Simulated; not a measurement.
Relaxed Mg₂Sn (antifluorite type, space group Fm-3m):

```
Mg2Sn
1.0
    0.00000     6.81611     6.81611
    3.40806     3.40806     6.81611
    3.40806     3.40806     0.00000
Sn Mg
2 4
Cartesian
  0.00000   0.00000   0.00000
  3.40806   6.81611  10.22417
  1.70403   8.52014   8.52014
  1.70403   5.11208   5.11208
  5.11208  11.92819  11.92819
  5.11208   8.52014   8.52014
```

The atoms are displaced by Q × the pattern below (from a DFPT mode at X = (0.5, 0.5, 0.0), largest move 1; Q in Å), at fixed cell. It is one choice among 2 degenerate patterns. (q is in reciprocal vectors of the primitive cell; the cell shown is doubled to hold the pattern.)

```csv
atom,x,y,z
Mg3,0.000,-1.000,0.000
Mg4,0.000,1.000,0.000
Mg5,0.000,1.000,0.000
Mg6,0.000,-1.000,0.000
```

Atoms not listed stay in place.

Level of theory: PBE (plane waves to 420 eV, PAW, scalar-relativistic). k mesh 12×12×12 (Γ-centred), Fermi-Dirac smearing 0.05 eV. The energy includes the smearing's −TS. With partly filled bands, energies and forces of such displacements shift with the k mesh and the smearing. At this level the bands of Mg2Sn touch or barely overlap; measurements give the solid a gap. Mg2Sn was relaxed with its symmetry unable to fall. ΔE is measured from the undisplaced structure.

```
Q (Å)   ΔE (meV/cell)
------  -------------
-0.100           39.8
-0.067           17.7
-0.033            4.4
0.000             0.0
0.033             4.4
0.067            17.7
0.100            39.8
```

Problem. Which DFPT wavenumber at X = (0.5, 0.5, 0.0) belongs to this mode?
A) 277 cm⁻¹
B) 149 cm⁻¹
C) 120 cm⁻¹
D) 63 cm⁻¹

Solution. B, 149 cm⁻¹. The curvature of the scan gives 149 cm⁻¹

(A displaced cell: forces are minus the slopes of the energy, force constants its curvatures, and phonons follow from these.)
